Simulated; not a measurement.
BP:
Space group P6₃/mmc (No. 194); a = b = 3.1803 Å, c = 7.8713 Å, α = β = 90.00°, γ = 120.00°

```json
[
 {"atom": "B", "site": "2c", "symmetry": "-6m2", "x": "0.3333", "y": "0.6667", "z": "0.2500"},
 {"atom": "P", "site": "2d", "symmetry": "-6m2", "x": "0.6667", "y": "0.3333", "z": "0.2500"}
]
```

Relaxed at zero pressure with LDA (plane waves, PAW).

The volume is raised by 3 % and shape and atoms relax at that volume. What pressure results, and how do the axes share the change?

-0.3 GPa; a 0.1 %, b 0.1 %, c 2.9 %; the energy rises by 0 meV/atom.

The gap sampled on the k-mesh is 0.57 eV before. And after?

0.66 eV.

Give the new structure.


Space group P6₃/mmc (No. 194); a = b = 3.182 Å, c = 8.099 Å, α = β = 90.00°, γ = 120.00°

```
atom  site  symmetry       x       y       z
----  ----  --------  ------  ------  ------
B       2c      -6m2  0.3333  0.6667  0.2500
P       2d      -6m2  0.6667  0.3333  0.2500
```

The phase is kept; no other phase was compared at this pressure.

Space group P6_3/mmc. The start of the workflow was typed in or built on a structure type; neither database checked (COD, Materials Project) lists it. It is not the phase usual at ambient conditions (space group No. 216). Symmetry was held in the LDA relaxation; of distortions, only those at the zone centre were tested, and some modes there are weakly imaginary. A crystal of weakly bound layers computed without a dispersion correction: the cell and the soft elastic constants depend strongly on that.

Potentials: the earlier of the program's two PAW sets. The files were generated under PBE; for other functionals the program regenerates the frozen cores, and for LDA and PBEsol the local potential too.
